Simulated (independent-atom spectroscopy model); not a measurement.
## Microprobe k-ratios of Ta₃N₅

Material: Ta₃N₅, density 9.996 g/cm³ (from a cell in the Crystallography Open Database). k-ratios are calculated against notional pure-element standards by Monte Carlo with 8000 tracks; absorption is included, secondary fluorescence is not, and H to Be give no line. Absorption of lines under 1 keV comes from tables that are poor there, so their k-ratios are uncertain by tens of per cent; lines near an edge of the matrix are ill-defined too.

Beam 20 keV at normal incidence, take-off angle 52.5°.

```
 line  mass share (%)  k-ratio  k / mass fraction  escaping fraction  mean depth (nm)
Ta Lα            88.6    0.824               0.93               0.96              210
 N Kα            11.4   0.0444               0.39               0.14              320
```

Run: 0.81 s of CPU time on 1 thread of Intel(R) Xeon(R) Processor @ 2.60GHz (shared host), peak memory 0.87 GiB. The time includes the standards where they had not yet been cached.
